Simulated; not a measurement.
BiTeBr:
```yaml
crystal:
  lattice:
    - [4.31706, 0.00000, 0.00000]
    - [-2.15853, 3.73869, 0.00000]
    - [0.00000, 0.00000, 6.86472]
  atoms:
    - { symbol: Bi, position: [0.00000, 0.00000, 0.00642] }
    - { symbol: Te, position: [0.33333, 0.66667, 0.25816] }
    - { symbol: Br, position: [0.66667, 0.33333, 0.73542] }
```

Relaxed with r²SCAN. Special points in fractions of this cell's reciprocal vectors: Γ (0.000, 0.000, 0.000); M (0.500, 0.000, 0.000); K (0.333, 0.333, 0.000); A (0.000, 0.000, 0.500); L (0.500, 0.000, 0.500); H (0.333, 0.333, 0.500).

Question: List the band energies nearest the valence-band maximum at these points for r²SCAN in a plane-wave PAW code.

Answer: In eV from the valence-band maximum; about four levels below and three above (degenerate sets whole), none deeper than 8.9 eV; points with the same levels are listed once.

```json
[
 {"k": "Γ", "below": "-1.88 -1.88 -0.70 -0.64 -0.64", "above": "1.86 2.60 2.60"},
 {"k": "M", "below": "-2.81 -1.95 -1.04 -0.66", "above": "2.30 3.33 4.29"},
 {"k": "K", "below": "-3.21 -2.08 -1.69 -1.03", "above": "3.54 4.23 4.32"},
 {"k": "A", "below": "-1.90 -1.90 -0.56 -0.56 -0.05", "above": "1.54 2.45 2.45"},
 {"k": "L", "below": "-2.63 -1.48 -1.32 -1.17", "above": "2.85 3.25 3.71"},
 {"k": "H", "below": "-3.50 -1.34 -0.92 -0.51", "above": "2.60 3.53 3.83"}
]
```

Space group P3m1. The workflow started from a Materials Project entry (that database holds measured and hypothetical structures alike); the Crystallography Open Database copy checked does not list it. With Te and Br taken as one species the cell has the higher symmetry P-3m1, so it may be an ordered model of a mixed-site phase. Its standing as an ambient phase is unchecked. The cell was relaxed with r²SCAN under the symmetry of its start; its stability against distortions is not shown here. A crystal of weakly bound layers computed without a dispersion correction: the cell and the soft elastic constants depend strongly on that. Scalar-relativistic: spin–orbit coupling is off unless named, which matters more the heavier the elements.

Potentials: the later of the program's two PAW sets.
